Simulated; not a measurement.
Simulated powder pattern, Ag Kα, λ = 0.560885 Å (kinematic, ideal powder, no thermal factors, no anomalous dispersion; the 30 strongest lines at most, above 1 %, up to 2θ = 30°):

| 2θ (°) | I/Imax (%) |
|---|---|
| 13.67 | 24 |
| 15.01 | 25 |
| 15.60 | 100 |
| 20.35 | 15 |
| 23.79 | 19 |
| 26.50 | 20 |
| 27.54 | 3.0 |
| 28.25 | 22 |
| 28.58 | 16 |

The pattern belongs to a structure relaxed with DFT-PBE with PAW potentials.

Q: Which of these materials gives this?
(A) AlRu2C, P6_3/mmc (Al on 2d, Ru on 4f, C on 2a)
(B) RuS2, Pa-3 (Ru on 4a, S on 8c)
(C) Ru, hcp (Mg type)
(D) Sc, hcp (Mg type)

A: C, Ru, hcp (Mg type)

Q: Give the lattice parameters.

A: a = 2.721 Å, c = 4.295 Å.

The PBE relaxation kept the symmetry of its start. The run is not spin-polarised. Axis ratios of metals converge slowly with the k-mesh, so a and c are less sure than the volume.

Potentials: the earlier of the program's two PAW sets.
